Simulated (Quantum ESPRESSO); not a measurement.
```
NaYF4
1.0
    3.78100     0.00000     0.00000
    0.00000     3.78100     0.00000
    0.00000     0.00000     5.42658
Na Y F
1 1 4
Direct
  0.00000   0.00000   0.00000
  0.50000   0.50000   0.50000
  0.50000   0.00000   0.73387
  0.50000   0.00000   0.26613
  0.00000   0.50000   0.73387
  0.00000   0.50000   0.26613
```
The geometry is a computed Materials Project entry, not a measured one. It is NaYF4 in P4/mmm; whether this form has been observed was not checked. Stability against distortions was not tested. The run has no spin polarisation.

A lattice sum over point charges, one formal value an element (Na +1, Y +3, F -1), with no Sternheimer factor, costs far less than a self-consistent run. Taken along the main axis of each site's self-consistent tensor, it gives:

| site | V along that axis, point charges (a.u.) |
|---|---|
| Na (atom 1) | 0.007 |
| Y (atom 2) | -0.008 |

**Question.** How do the values of a PBE PAW density (pw.x of a modified build of Quantum ESPRESSO, JTH datasets) with the all-electron reconstruction of Petrilli and co-workers compare?

**Answer.** 
```json
[
 {"site": "Na", "Vzz, PAW (a.u.)": "-0.021", "PAW over point charges": "-3.1"},
 {"site": "Y", "Vzz, PAW (a.u.)": "0.217", "PAW over point charges": "-26"}
]
```
Along that axis the sign differs on Na, Y.  Cores are frozen. Against all-electron runs on small test molecules, this scheme's |Vzz| missed by −6 to +4 % (−29 % in KF) on F. Na, Y had no test against all-electron runs.
